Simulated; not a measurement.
A starting guess for Na:

```
CELL_PARAMETERS angstrom
      0.00000     3.91634     3.91634
      3.91634     0.00000     3.91634
      3.91634     3.91634     0.00000
ATOMIC_POSITIONS crystal
  Na 0.00000 0.00000 0.00000
  Na 0.25000 0.25000 0.25000
```

What pressure does PBE in a plane-wave PAW code find here?

-0.3 GPa.

Cell and atoms are relaxed under the start's symmetry. What changes?

The volume shrinks by 10.4 % and the energy changes by -6 meV/atom; space group Fd-3m. Structure at the end of this first relaxation, on a coarse k-mesh:
```
CELL_PARAMETERS angstrom
      0.00000     3.77596     3.77596
      3.77596     0.00000     3.77596
      3.77596     3.77596     0.00000
ATOMIC_POSITIONS crystal
  Na 0.00000 0.00000 0.00000
  Na 0.25000 0.25000 0.25000
```

The start of the workflow was typed in or built on a structure type; neither database checked (COD, Materials Project) lists it. It is not the phase usual at ambient conditions (space group No. 229). The PBE relaxation kept the symmetry of its start; whether a distortion lowers the energy is not shown.

Potentials: the later of the program's two PAW sets.
